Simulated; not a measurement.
TaMo (rock salt), relaxed with r²SCAN (plane waves, PAW): a = 5.311 Å, b = 5.311 Å, c = 5.311 Å, α = 90.00°, β = 90.00°, γ = 90.00°.

- ΔH_f (eV/atom): 1.07
- B₀ by P(V) fit (GPa): 177

Question: The same phase is relaxed and computed with PBEsol in the same code. What are the cell and these values now?

Answer: a = b = c = 5.277 Å, α = β = γ = 90.00°.

- ΔH_f (eV/atom) = 1.06
- B₀ by P(V) fit (GPa) = 180

Typed or built starts, not in the databases checked: TaMo, rock salt. Unstable at this level: TaMo, rock salt with r²SCAN; TaMo, rock salt with PBEsol. All cells were relaxed under the symmetry of their starts (and spin orders); stability against distortions was not tested throughout. Rows with no word on spin ran without spin polarisation. Scalar-relativistic: spin–orbit coupling is off unless named, which matters more the heavier the elements.

Potentials: the earlier of the program's two PAW sets. The files were generated under PBE; for other functionals the program regenerates the frozen cores, and for LDA and PBEsol the local potential too.

The program is a plane-wave DFT code.

Formation energies count from the lowest solids of the elements computed at the same level, not from gases.
